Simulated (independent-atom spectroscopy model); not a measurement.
**Data sheet for CsGeI₃ from an independent-atom model**

Density 4.55 g/cm³ (from a cell in the Crystallography Open Database); formula mass 586 g/mol; mass fractions Cs 22.7 %, Ge 12.4 %, I 64.9 %.

**Photoelectron survey.** Simulated survey. Each area is atoms × Dirac-Hartree-Slater cross section × dipole angular factor (unpolarised light) × TPP-2M mean free path, with flat transmission and tabulated elemental binding energies, so there are no chemical shifts. The TPP-2M gap parameter is set to 0, which shortens the paths if the solid is an insulator. At this photon energy non-dipole terms are ignored and TPP-2M is extrapolated. Listed are full shells bound by more than 14 eV, with kinetic energy above 150 eV and area above 1 % of the strongest (a doublet is listed only if both partners pass the cuts on binding and kinetic energy, and then whole if its stronger partner passes 1 %); Auger lines and the 2s levels of N, O and F are left out, and shallow levels are bands in real solids.

Conditions: photon energy 5414.7 eV, 45° between source and analyser.

```
binding energy (eV)  assignment  relative intensity
               48.9     I 4d5/2                 4.6
               50.6     I 4d3/2                 3.3
               77.5    Cs 4d5/2                 2.1
               79.8    Cs 4d3/2                 1.5
              120.8    Ge 3p3/2                 2.2
              123.0        I 4p                17.5
              124.9    Ge 3p1/2                 1.2
              161.3    Cs 4p3/2                 4.4
              172.4    Cs 4p1/2                 2.5
              180.1       Ge 3s                 2.3
              186.0        I 4s                 6.6
              232.3       Cs 4s                 2.5
              619.3     I 3d5/2                26.9
              630.8     I 3d3/2                19.1
              726.6    Cs 3d5/2                11.1
              740.5    Cs 3d3/2                 7.9
              875.0     I 3p3/2                51.7
              931.0     I 3p1/2                28.7
             1003.0    Cs 3p3/2                19.3
             1071.0    Cs 3p1/2                10.7
             1072.0        I 3s                25.6
             1211.0       Cs 3s                 9.1
             1217.0    Ge 2p3/2                14.0
             1248.1    Ge 2p1/2                 7.5
             1414.6       Ge 2s                11.8
             4557.0     I 2p3/2               100.0
             4852.0     I 2p1/2                41.4
             5188.0        I 2s                11.8
```

**Electron-excited X-ray lines.** Line intensities are computed for a thin foil, without absorption or detector efficiency. Only a fixed set of main lines is modelled (Kα, Kβ; from Sc Lℓ, Lη, Lα, Lβ1-4,6,15, Lγ1-3; from Gd Mα and Mβ, which are rough), and Siegbahn partners within 80 eV are merged at their weighted mean. Lines under 0.5 % are left out.

Conditions: 60 keV beam, spectrum up to 20 keV.

```tsv
energy (keV)	assignment	relative intensity
1.037	Ge Lℓ	2.1
1.068	Ge Lη	0.79
1.188	Ge Lα1,2	42.4
1.219	Ge Lβ1	17.9
1.291	Ge Lβ3,4	2.3
3.485	I Lℓ	3.8
3.780	I Lη	1.3
3.795	Cs Lℓ	1.3
3.936	I Lα1,2	100.0
4.221	I Lβ1	44.5
4.285	Cs Lα1,2	33.0
4.292	I Lβ3,4	18.1
4.371	I Lβ6	0.81
4.507	I Lβ2,15	14.0
4.620	Cs Lβ1	14.6
4.690	Cs Lβ3,4	5.7
4.803	I Lγ1	6.4
4.935	Cs Lβ2,15	5.0
5.065	I Lγ2,3	3.9
5.281	Cs Lγ1	2.3
5.549	Cs Lγ2,3	1.3
9.876	Ge Kα1,2	25.0
10.980	Ge Kβ1,3	3.6
```

**X-ray fluorescence.** Calculated with the Sherman equation for a thick sample under monochromatic light: primary fluorescence only, ideal detector. Only a fixed set of main lines is modelled (Kα, Kβ; from Sc Lℓ, Lη, Lα, Lβ1-4,6,15, Lγ1-3; from Gd Mα and Mβ, which are rough), and Siegbahn partners within 80 eV are merged at their weighted mean. Lines under 1 keV or 0.3 % are left out.

Conditions: 17.479 keV photons, incidence 45°, take-off 45° from the surface.

```tsv
energy (keV)	assignment	relative intensity	depth (μm)
3.936	I Lα1,2	9.2	3.5
4.221	I Lβ1	6.3	4.2
4.285	Cs Lα1,2	5.0	4.3
4.292	I Lβ3,4	4.4	4.3
4.508	I Lβ2,15	1.8	4.8
4.620	Cs Lβ1	1.7	2.5
4.690	Cs Lβ3,4	1.1	2.6
4.803	I Lγ1	0.59	2.7
4.935	Cs Lβ2,15	0.40	2.3
5.065	I Lγ2,3	0.46	2.1
9.876	Ge Kα1,2	100.0	7.9
10.980	Ge Kβ1,3	17.8	9.8
11.101	Ge Kβ2	0.40	10
```

The depth is the 1/e sampling depth of each line in this geometry.
